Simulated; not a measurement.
## K2AgSbBr6 (Fm-3m), zone-centre modes

Method: DFT PBE, scalar-relativistic, plane waves, PAW. Cutoff 420 eV, Γ-centred 4×4×4 k-points, Gaussian smearing of 0.05 eV. No spin polarisation.

Reference structure (relaxed at this level; it needn't be the usual structure):

```
K Ag Sb Br
1.0
     0.00000    5.62817    5.62817
     5.62817    0.00000    5.62817
     5.62817    5.62817    0.00000
K Ag Sb Br
2 1 1 6
Direct
  0.75000 0.75000 0.75000
  0.25000 0.25000 0.25000
  0.50000 0.50000 0.50000
  0.00000 0.00000 0.00000
  0.75008 0.24992 0.24992
  0.24992 0.24992 0.75008
  0.24992 0.75008 0.75008
  0.24992 0.75008 0.24992
  0.75008 0.24992 0.75008
  0.75008 0.75008 0.24992
```

Harmonic modes by finite displacements of 0.02 Å, without the LO–TO term.

At this geometry, is the structure stable against these modes?

No: 9 modes are unstable, the strongest at 38i cm⁻¹.

List the wavenumbers in cm⁻¹.

38i, 38i, 38i, 37i, 37i, 37i, 30i, 30i, 30i, 0, 0, 0, 26, 26, 26, 53, 53, 53, 67, 67, 67, 100, 100, 100, 124, 124, 143, 143, 143, 167.

Cost: 1 run of about 2.5 core-minutes, on Arm Neoverse V2 (shared hosts).